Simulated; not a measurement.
Consider the following.

ZnSe:
```cif
data_Se4Zn4
_chemical_formula_sum 'Zn4 Se4'
_space_group_name_H-M_alt 'Fm-3m'
_space_group_IT_number 225
_space_group_name_Hall '-F 4 2 3'
_cell_length_a 5.21348
_cell_length_b 5.21348
_cell_length_c 5.21348
_cell_angle_alpha 90.000
_cell_angle_beta 90.000
_cell_angle_gamma 90.000
loop_
_atom_site_label
_atom_site_type_symbol
_atom_site_symmetry_multiplicity
_atom_site_Wyckoff_symbol
_atom_site_fract_x
_atom_site_fract_y
_atom_site_fract_z
_atom_site_occupancy
Zn1 Zn 4 a 0.00000 0.00000 0.00000 1
Se1 Se 4 b 0.50000 0.50000 0.50000 1
```
(The calculation used a cell of 2 atoms; values per cell refer to that cell.)

This is the LDA-relaxed structure.

**Question.** All from DFT-LDA with PAW potentials, unless another level is named. Predict the electronic character.

**Answer.** metallic (no gap).

**Question.** Predict the formation energy from the elements (no fitted shifts).

**Answer.** -39 kJ/mol of atoms.

**Question.** Predict the density of states at the Fermi level.

**Answer.** 0.36 states/eV per atom (mean over ±0.08 eV).

This is a known high-pressure phase of the composition, computed here at zero pressure and temperature. Symmetry was held in the LDA relaxation; of distortions, only those at the zone centre were tested. The references are the lowest solids computed at this level, not always the standard phases. Spin–orbit coupling is left out wherever it is not named.

Potentials: the later of the program's two PAW sets.
